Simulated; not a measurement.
RbH:
```yaml
crystal:
  lattice:
    - [0.00000, 3.02478, 3.02478]
    - [3.02478, 0.00000, 3.02478]
    - [3.02478, 3.02478, 0.00000]
  atoms:
    - { symbol: Rb, position: [0.50000, 0.50000, 0.50000] }
    - { symbol: H, position: [0.00000, 0.00000, 0.00000] }
```

Relaxed with PBE. Special points in fractions of this cell's reciprocal vectors: Γ (0.000, 0.000, 0.000); X (0.500, 0.000, 0.500); U (0.625, 0.250, 0.625); K (0.375, 0.375, 0.750); L (0.500, 0.500, 0.500); W (0.500, 0.250, 0.750).

Q: List the band energies nearest the valence-band maximum at these points for the unnamed program at the PBE level (PAW).

A: In eV from the valence-band maximum; about four levels below and three above (degenerate sets whole), none deeper than 8.9 eV; points with the same levels are listed once.

```json
[
 {"k": "Γ", "below": "-1.82", "above": "6.69 6.85 6.85 6.85"},
 {"k": "X", "below": "-0.71", "above": "4.59 5.42 8.94 8.94"},
 {"k": "U", "below": "-0.42", "above": "4.43 5.18 7.51"},
 {"k": "L", "below": "0.00", "above": "2.92 6.26 6.26"},
 {"k": "W", "below": "-0.38", "above": "4.95 4.95 6.19"}
]
```

Space group Fm-3m (rock salt). The workflow started from a Materials Project entry (that database holds measured and hypothetical structures alike); the Crystallography Open Database files this formula in space group No. 225, but the cells were not matched. Its standing as an ambient phase is unchecked. The PBE relaxation kept the symmetry of its start; whether a distortion lowers the energy is not shown. Scalar-relativistic: spin–orbit coupling is off unless named, which matters more the heavier the elements.

Potentials: the later of the program's two PAW sets.
